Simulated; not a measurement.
Starting cell, SnTe (rock salt):

```
SnTe
1.0
    0.00000     3.20463     3.20463
    3.20463     0.00000     3.20463
    3.20463     3.20463     0.00000
Te Sn
1 1
Direct
  0.00000   0.00000   0.00000
  0.50000   0.50000   0.50000
```

In this cell atom 1 (Te, nearest neighbour Sn at 3.205 Å; its periodic images, 4.5 Å or more away, move with it) is moved by u·(1.000, 0.000, 0.000) + v·(0.000, 0.000, 1.000); the rest is frozen.

Method: PBE (plane waves to 420 eV, PAW, scalar-relativistic). k mesh 10×10×10 (Γ-centred), Fermi-Dirac smearing 0.05 eV. Energies are smeared free energies. SnTe was relaxed with its symmetry unable to fall. Spin-orbit coupling is left out, though Te is heavy. The PAW data are the program's earlier set.

Changes of ΔE (meV/cell) from the point u = 0.000 Å, v = 0.000 Å when one coordinate moves alone (two changes are said to add if the coupling is within 5 % of the smaller one, nearly so within 20 %):

| point | change |
|---|---|
| u = 0.000 Å, v = -0.480 Å | 164.0 |
| u = 0.000 Å, v = -0.320 Å | 31.1 |
| u = 0.000 Å, v = -0.160 Å | -0.2 |
| u = -0.480 Å, v = 0.000 Å | 164.0 |
| u = -0.320 Å, v = 0.000 Å | 31.1 |
| u = -0.160 Å, v = 0.000 Å | -0.2 |
| u = 0.160 Å, v = 0.000 Å | -0.2 |
| u = 0.320 Å, v = 0.000 Å | 31.1 |
| u = 0.480 Å, v = 0.000 Å | 164.0 |
| u = 0.000 Å, v = 0.160 Å | -0.2 |
| u = 0.000 Å, v = 0.320 Å | 31.1 |
| u = 0.000 Å, v = 0.480 Å | 164.0 |

Task: Do the two effects add at u = 0.480 Å, v = -0.320 Å? Give the computed change.

Result: The sum of the single changes is 164.0 + (31.1) = 195.1; the calculation gives 241.2, so the coupling contributes 46.1 (over 20 % of the smaller single change, not additive).

(For displaced atoms, the force is minus the slope of the energy, and its curvature is a force constant, which sets phonon frequencies.)
